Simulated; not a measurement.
One crystal and one scan (energy against volume) at two levels, PBE (plane waves to 420 eV, PAW, scalar-relativistic) and r2SCAN (plane waves to 500 eV, PAW, scalar-relativistic), each from its own relaxed cell and on its own mesh. The cell shown is that of PBE.

VO₂ (rutile)

```xyz
6
Lattice="4.5836 0.0000 0.0000 0.0000 4.5836 0.0000 0.0000 0.0000 2.8386" Properties=species:S:1:pos:R:3 pbc="T T T"
V      0.0000     0.0000     0.0000
V      2.2918     2.2918     1.4193
O      1.3752     1.3752     0.0000
O      3.6670     0.9166     1.4193
O      0.9166     3.6670     1.4193
O      3.2084     3.2084     0.0000
```

The volume is varied about the relaxed value V₀ at fixed cell shape. The atoms relax within the cell's symmetry.

E stands for the smeared free energy. Relaxed VO2 ends ferromagnetic. This is a high-temperature form of VO2. VO2 is run spin-polarised and with no Hubbard U. VO2 was relaxed with its symmetry unable to fall. The magnetic order is the one the run started from; other orders were not tried. (PBE) Relaxed VO2 ends ferromagnetic. (r2SCAN) Relaxed VO2 ends ferromagnetic. With the shape held, the modulus is that of even scaling; a crystal free to change shape is softer. Percentages come from the unrounded values. Both scans cover V/V₀ from 0.940 to 1.060.

```tsv
quantity	PBE	r2SCAN	PBE − r2SCAN
Lattice constant a (Å)	4.584	4.540	+0.044 (+1.0 %)
Lattice constant c (Å)	2.839	2.830	+0.009 (+0.3 %)
Relaxed volume (Å³/atom)	9.94	9.72	+0.22 (+2.2 %)
Magnetic moment of the relaxed cell (μB/cell)	2.00	2.00	0.00
Pressure at the smallest volume (GPa)	16.3	17.9	-1.6 (-9 %)
Energy cost of the largest compression (meV/atom)	29	31	-2 (-6 %)
Energy cost of the largest expansion (meV/atom)	22	23	-1 (-4 %)
Bulk modulus at fixed cell shape B₀ (third-order Birch-Murnaghan fit) (GPa)	225.7	242.8	-17.1 (-7.1 %)
Pressure derivative B₀′ (fit)	5.1	5.8	-0.7 (-13 %)
Pressure for 5 % compression (fit) (GPa)	13.2	14.5	-1.3 (-9 %)
```

PBE gives the higher value for: lattice constant a; lattice constant c; relaxed volume. PBE gives the lower value for: pressure at the smallest volume; bulk modulus at fixed cell shape B₀; pressure derivative B₀′; pressure for 5 % compression. They agree on: magnetic moment of the relaxed cell (within 1.5 %). Neither level is exact: the differences show how much the result hangs on the functional.

ΔE (meV/atom), each from the relaxed starting cell of its own level:

```json
[
 {"V/V₀": "0.940", "PBE": "29", "r2SCAN": "31"},
 {"V/V₀": "0.952", "PBE": "18", "r2SCAN": "19"},
 {"V/V₀": "0.964", "PBE": "10", "r2SCAN": "10"},
 {"V/V₀": "0.976", "PBE": "4", "r2SCAN": "5"},
 {"V/V₀": "0.988", "PBE": "1", "r2SCAN": "1"},
 {"V/V₀": "1.000", "PBE": "0", "r2SCAN": "0"},
 {"V/V₀": "1.012", "PBE": "1", "r2SCAN": "1"},
 {"V/V₀": "1.024", "PBE": "4", "r2SCAN": "4"},
 {"V/V₀": "1.036", "PBE": "8", "r2SCAN": "9"},
 {"V/V₀": "1.048", "PBE": "15", "r2SCAN": "15"},
 {"V/V₀": "1.060", "PBE": "22", "r2SCAN": "23"}
]
```

(A scan under strain: stresses follow from slopes of the energy per volume, elastic moduli from its curvatures.)
